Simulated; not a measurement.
The relaxed structure here is a generated cell of BAs: the first start was made by placing the elements on the sites of a structure type, and the end was not matched to a known phase here, so it may be hypothetical. Known forms of BAs include space group No. 216.

The end point of a relaxation of BAs. Space group I4mm (No. 107). These are PBEsol (plane waves to 420 eV, PAW, scalar-relativistic) values and carry that method's errors.

```cif
data_AsB
_chemical_formula_sum 'B1 As1'
_space_group_name_H-M_alt 'P 1'
_space_group_IT_number 1
_cell_length_a 3.45628
_cell_length_b 3.45628
_cell_length_c 3.45628
_cell_angle_alpha 127.788
_cell_angle_beta 127.788
_cell_angle_gamma 76.969
loop_
_space_group_symop_operation_xyz
  'x, y, z'
loop_
_atom_site_label
_atom_site_type_symbol
_atom_site_fract_x
_atom_site_fract_y
_atom_site_fract_z
_atom_site_occupancy
B1 B 0.44230 0.44230 0.00000 1
As1 As 0.06094 0.06094 0.00000 1
```

| Property | Value |
|---|---|
| Volume per atom | 12.52 Å³ |
| Band gap | zero (metallic) |
| Density of states at the Fermi level | about 0.27 states/eV/atom (0.05 eV Fermi–Dirac broadening, 21×21×21 k-mesh) |
| Shortest distances | As–B 2.06 Å; B–B 3.04 Å; As–As 3.04 Å |
| k-mesh | 21×21×21 |

Band energies at high-symmetry points (eV from the Fermi level; labels of this space group; no spin-orbit coupling), from −5 eV up to 1.4 eV:

```csv
point,energies
Γ,-0.17 0.23 0.23
X,-4.66 -4.02 -2.22
P,-0.02
N,-2.71
M,-2.14 -2.14 0.99
S,-0.36
S0,-0.36
R,-4.29 0.66
```

No spin polarisation in the result.

It was reached from a disturbed copy of a Fm-3m (No. 225) cell (rock salt type), against which it lies -0.20 eV/atom.
